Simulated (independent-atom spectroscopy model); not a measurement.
## KMnSb: photoelectron survey

Material: KMnSb, density 4.119 g/cm³ (from a cell in the Crystallography Open Database). Peak areas are calculated for a homogeneous solid (computed cross sections, dipole angular factors, TPP-2M paths, tabulated binding energies of the elements, no chemical shifts). The TPP-2M gap parameter is set to 0, which shortens the paths if the solid is an insulator. At this photon energy non-dipole terms are ignored and TPP-2M is extrapolated. Listed are full shells bound by more than 14 eV, with kinetic energy above 150 eV and area above 1 % of the strongest (a doublet is listed only if both partners pass the cuts on binding and kinetic energy, and then whole if its stronger partner passes 1 %); Auger lines and the 2s levels of N, O and F are left out, and shallow levels are bands in real solids.

Input settings:

```yaml
task: "xps"
elements: ["K", "Mn", "Sb"]
counts: [1, 1, 1]
density: 4.119   # g/cm^3
photon_energy: 5414.7   # eV
source_analyser_angle: 54.7   # deg
valence_electrons: 13
tpp_gap_parameter: 0.0   # eV
```

Conditions: photon energy 5414.7 eV, 54.7° between source and analyser.

Peaks as binding energy (eV) (assignment, relative intensity): 32.1 (Sb 4d5/2, 2.6), 33.3 (Sb 4d3/2, 1.9), 34.8 (K 3s, 1.0), 47.2 (Mn 3p, 2.4), 82.3 (Mn 3s, 3.0), 95.6 (Sb 4p, 12.6), 153.2 (Sb 4s, 5.4), 294.6 (K 2p3/2, 2.7), 297.3 (K 2p1/2, 1.4), 378.6 (K 2s, 8.1), 528.2 (Sb 3d5/2, 17.1), 537.5 (Sb 3d3/2, 12.2), 638.7 (Mn 2p3/2, 11.3), 649.9 (Mn 2p1/2, 6.0), 766.4 (Sb 3p3/2, 40.0), 769.1 (Mn 2s, 18.7), 812.7 (Sb 3p1/2, 22.0), 940.0 (Sb 3s, 22.2), 3608.4 (K 1s, 53.8), 4132.0 (Sb 2p3/2, 100.0), 4380.0 (Sb 2p1/2, 47.3), 4698.0 (Sb 2s, 23.1).

Question: How do the shares of the listed intensity compare with the atomic fractions?

Answer: Sb: 73.9 % of the intensity, 33.3 % of the atoms; K: 16.2 % of the intensity, 33.3 % of the atoms; Mn: 10.0 % of the intensity, 33.3 % of the atoms. Subshell cross sections and mean free paths differ from peak to peak.
